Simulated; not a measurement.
An input:

Input:
```yaml
crystal:
  lattice:
    - [-2.8000350877, 2.8000350877, 2.8000350877]
    - [2.8000350877, -2.8000350877, 2.8000350877]
    - [2.8000350877, 2.8000350877, -2.8000350877]
  atoms:
    - { symbol: Cr, position: [0.0, 0.0, 0.0] }
    - { symbol: Ga, position: [0.0, 0.0, 0.5] }
    - { symbol: Ga, position: [0.0, 0.5, 0.0] }
    - { symbol: Ga, position: [0.5, 0.5, 0.5] }
    - { symbol: Ga, position: [0.5, 0.0, 0.0] }
kpoints:
  mp_grid: { grid: [10, 10, 10] }
  band_path:
    path:
      - [[0.0, 0.0, 0.0], [0.5, -0.5, 0.5], [0.0, 0.0, 0.5], [0.0, 0.0, 0.0], [0.25, 0.25, 0.25], [0.5, -0.5, 0.5]]  # Γ-H-N-Γ-P-H
      - [[0.25, 0.25, 0.25], [0.0, 0.0, 0.5]]  # P-N
    npoints: 18
hamiltonian:
  xc: r2scan
  pseudopotentials: { kind: paw }
scf:
  n_extra_bands: 10
  convergence: { dr2_threshold: 0.0000000001 }
  occupations: { method: gaussian, width: 0.1 }
checkpoint: { write: metal.run }
output:
  forces: true
  stress: true
  eigenvalues: true
  cutoff_correction: 700 eV
  dos:
    e_range: [-15.0, 12.0]
    de: 0.05
    nscf_kmesh: { grid: [16, 16, 16] }
    projected: { site_lists: { cell: [Cr, Ga] } }
```

How many symmetry operations and irreducible k-points will the run report?

48 operations, 47 of 1000 k-points.

With a cutoff of 500 eV, how many plane waves at Γ?

2243.

It took about 80 core-seconds (a rough figure) on shared server cores.

Space group Im-3m. The workflow started from a Materials Project entry (that database holds measured and hypothetical structures alike); the Crystallography Open Database copy checked does not list it. Its standing as an ambient phase is unchecked. Symmetry was held in the r²SCAN relaxation; its stability against distortions is not shown here. No spin polarisation was allowed.

Potentials: the later of the program's two PAW sets.

The program is a plane-wave DFT code.
